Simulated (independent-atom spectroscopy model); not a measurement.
Simulated: refractive index n = 1 − δ + i β from Henke atomic scattering factors, independent atoms; the tables cover 30 eV to 30 keV.

The intended calculation: K₂Nb₃Cl₉, density 3.043 g/cm³, photon energy 6403.8 eV.

Q: The run returned δ = 1.453e-02 and β = 1.094e-03. What was wrong with the input?

A: The density was typed in kg/m³, 1000 times too large, and δ and β scale with it. The sound input gives δ = 1.453e-05 and β = 1.094e-06. The typed input was:

```yaml
formula: K2Nb3Cl9
density: 3043   # g/cm3
photon_energy: 6403.8   # eV
```
